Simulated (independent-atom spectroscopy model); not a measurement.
# Sr₂CuP₂O₈: microprobe k-ratios

Material: Sr₂CuP₂O₈, density 3.715 g/cm³ (from a DFT-relaxed cell). Simulated microprobe data: single-scattering Monte Carlo (8000 tracks, Dirac elastic cross sections, Joy-Luo stopping), k-ratios against notional pure-element standards, absorption on the way out, no fluorescence or Coster-Kronig feeding. H to Be give no line. Absorption of lines under 1 keV comes from tables that are poor there, so their k-ratios are uncertain by tens of per cent; lines near an edge of the matrix are ill-defined too.

Beam 20 keV at normal incidence, take-off angle 52.5°.

| line | mass share (%) | k-ratio | k / mass fraction | escaping fraction | mean depth (nm) |
| --- | --- | --- | --- | --- | --- |
| Sr Lα | 40.9 | 0.332 | 0.81 | 0.69 | 790 |
| Cu Kα | 14.8 | 0.137 | 0.92 | 0.98 | 580 |
| P Kα | 14.5 | 0.0875 | 0.61 | 0.53 | 790 |
| O Kα | 29.9 | 0.0908 | 0.30 | 0.15 | 850 |

Run: 0.90 s of CPU time on 1 thread of Intel(R) Xeon(R) Processor @ 2.60GHz (shared host), peak memory 0.87 GiB. The time includes the standards where they had not yet been cached.
